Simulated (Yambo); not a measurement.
Yambo run on a free-standing MoTe₂ monolayer (symmetry P-6m2, slab cell 16.6 Å high) under biaxial strain of -1.5 % in the plane. The wavefunctions come from this Quantum ESPRESSO step (PBE, PseudoDojo stringent norm-conserving files, scalar-relativistic):

```
&CONTROL
  calculation = 'nscf'
  pseudo_dir = './pseudo'
  outdir = './out'
/
&SYSTEM
  ibrav = 0
  nat = 3
  ntyp = 2
  ecutwfc = 106.6
  ecutrho = 426.4
  occupations = 'fixed'
  force_symmorphic = .true.
  nbnd = 139
  assume_isolated = '2D'
/
&ELECTRONS
  conv_thr = 3.0000000000000004e-09
  diago_full_acc = .true.
  diago_thr_init = 1e-08
/
ATOMIC_SPECIES
Mo 95.9500 Mo.upf
Te 127.6000 Te.upf
CELL_PARAMETERS angstrom
  3.439548592536   0.000000000000   0.000000000000
 -1.719774296268   2.978736458687   0.000000000000
  0.000000000000   0.000000000000  16.600000473383
ATOMIC_POSITIONS crystal
Mo   0.000000000000   0.000000000000   0.000000000000
Te   0.666666666667   0.333333333333   0.109791004000
Te   0.666666666667   0.333333333333  -0.109791004000
K_POINTS automatic
6 6 1 0 0 0
```

Yambo input:

```
rim_cut
gw0
dyson
el_el_corr
HF_and_locXC
ppa
em1d
rim_w
RandQpts= 1000000
RandGvec= 2 Ry
CUTGeo= "slab z"
EXXRLvcs= 106.6 Ry
VXCRLvcs= 426.4 Ry
Chimod= "HARTREE"
% BndsRnXp
 10 | 138 |
%
NGsBlkXp= 8 Ry
% LongDrXp
 1.0 | 1.0 | 0.0 |
%
RandGvecW= 1000 mRy
PPAPntXp= 27.2114 eV
% GbndRnge
 1 | 138 |
%
GTermKind= "BG"
DysSolver= "n"
ExtendOut
% QPkrange
 1 | 1 | 31 | 32 |
 5 | 5 | 31 | 32 |
 7 | 7 | 31 | 32 |
%
```

k points by index: 1 = Γ, 5 = (0.167, 0.167), 7 = K.

The o-*.qp file then holds:

```
#    K-point    Band    Eo [eV]    E [eV]    E-Eo [eV]    Vxc [eV]    Vnlxc [eV]    Sc|Eo [eV]    Sc|E [eV]    dSc/dw|Eo [eV]    Re(Z)    Im(Z)
#
    1    31    -0.734021    -0.850771    -0.116750    -14.99434    -15.99704    0.842308    0.885952    -10.14850    0.728338    -0.003848
    1    32    3.435069    3.916399    0.481330    -15.12290    -10.93304    -3.536715    -3.708534    -9.705140    0.737085    -0.003945
    5    31    -0.523384    -0.571936    -0.048552    -15.96602    -16.97778    0.944871    0.963203    -10.21893    0.726968    -0.003798
    5    32    1.257084    1.716649    0.459565    -14.78188    -11.07570    -3.079704    -3.246617    -9.875029    0.733707    -0.003993
    7    31    0.000000    -0.018735    -0.018735    -15.72753    -16.07966    0.326253    0.333394    -10.25395    0.726289    -0.003791
    7    32    1.338414    1.940267    0.601853    -17.11836    -12.86875    -3.413123    -3.647757    -10.60167    0.719608    -0.003933
```
(The two width columns are left out.) Convergence of these settings isn't established.

Spin-orbit coupling is not included.

Geometry strained from the cell relaxed with PBEsol, atoms relaxed again.
